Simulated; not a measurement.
Li$_{2}$S (anti-fluorite), relaxed and computed with several functionals (plane waves, PAW). Much of their spread follows the volume that each gives.

```tsv
functional	V (Å³/atom)	B₀ by P(V) fit (GPa)
r²SCAN	15.35	42.3
PBEsol	15.07	42.1
PBE	15.48	40.7
LDA	14.38	46.1
HSE06	15.21	?
```

**Question.** Fit a straight line to ln B₀ against ln V and predict the withheld value.

**Answer.** Least squares on the 4 shown rows: ln B₀ = -1.55 × ln V + (7.960), with a scatter of 1 %. For HSE06 this gives 42.1. The run itself gave 43.0. The fitted r²SCAN row lies nearly as far from the line, so four rows can't show whether HSE06 departs from the trend.

All cells were relaxed under the symmetry of their starts (and spin orders); stability against distortions was not tested throughout.

Potentials: the later of the program's two PAW sets.

The program is a plane-wave DFT code.
